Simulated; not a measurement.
InP:
```yaml
crystal:
  lattice:
    - [4.15257, 0.00000, 0.00000]
    - [-2.07628, 3.59623, 0.00000]
    - [0.00000, 0.00000, 13.59703]
  atoms:
    - { symbol: In, position: [0.66667, 0.33333, 0.00000] }
    - { symbol: P, position: [0.66667, 0.33333, 0.18771] }
    - { symbol: In, position: [0.00000, 0.00000, 0.25012] }
    - { symbol: P, position: [0.00000, 0.00000, 0.43717] }
    - { symbol: In, position: [0.33333, 0.66667, 0.50000] }
    - { symbol: P, position: [0.33333, 0.66667, 0.68771] }
    - { symbol: In, position: [0.00000, 0.00000, 0.75012] }
    - { symbol: P, position: [0.00000, 0.00000, 0.93717] }
```

Relaxed with PBEsol. Special points in fractions of this cell's reciprocal vectors: Γ (0.000, 0.000, 0.000); M (0.500, 0.000, 0.000); K (0.333, 0.333, 0.000); A (0.000, 0.000, 0.500); L (0.500, 0.000, 0.500); H (0.333, 0.333, 0.500).

Problem. List the band energies nearest the valence-band maximum at these points for PBEsol with spin–orbit coupling in a plane-wave PAW code.

Solution. In eV from the valence-band maximum; about four levels below and three above (degenerate sets whole), none deeper than 8.9 eV; points with the same levels are listed once.

| k | below | above |
|---|---|---|
| Γ | -0.03 -0.03 0.00 0.00 | 0.57 0.57 1.22 1.22 |
| M | -1.31 -1.31 -1.02 -1.02 | 1.40 1.40 1.50 1.50 |
| K | -2.00 -2.00 -1.94 -1.48 -1.48 | 2.46 2.46 3.05 3.05 |
| A | -0.18 -0.18 -0.18 -0.18 | 1.33 1.33 1.33 1.33 |
| L | -1.28 -1.28 -1.28 -1.28 | 1.79 1.79 1.79 1.79 |
| H | -1.82 -1.82 -1.80 -1.80 | 2.43 2.43 2.45 2.45 |

Space group P6_3mc. The start of the workflow was typed in or built on a structure type; the Crystallography Open Database copy checked does not list it. It is not the phase usual at ambient conditions (space group No. 216). The cell was relaxed with PBEsol under the symmetry of its start; its stability against distortions is not shown here.

Potentials: the earlier of the program's two PAW sets. The files were generated under PBE; for other functionals the program regenerates the frozen cores, and for LDA and PBEsol the local potential too.
